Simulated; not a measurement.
ZrMo2 (cubic Laves (MgCu2 type), Fd-3m) at seven volumes, PBE in a plane-wave PAW code, scaled uniformly. One row is withheld.

```tsv
V (Å³/atom)	P (GPa)
16.717	21.41
17.269	13.20
17.820	6.12
18.371	0.00
18.922	-5.28
19.473	-9.82
20.024	?
```

**Question.** Fit the shown pressures and predict the withheld one.

**Answer.** P = (3/2)B₀(x^(7/2) − x^(5/2))[1 + (3/4)(B′ − 4)(x − 1)] with x = (V₀/V)^(2/3). Least squares on the six rows gives V₀ = 18.372 Å³/atom, B₀ = 189 GPa, B′ = 3.87. At V = 20.024, x = 0.9442 and P = -13.78 GPa. The run itself gave -13.73 GPa.

The workflow started from an entry of the Crystallography Open Database (COD). Its standing as an ambient phase is unchecked. Symmetry was held in the PBE relaxation; whether a distortion lowers the energy is not shown. No spin polarisation was allowed.

Potentials: the later of the program's two PAW sets.
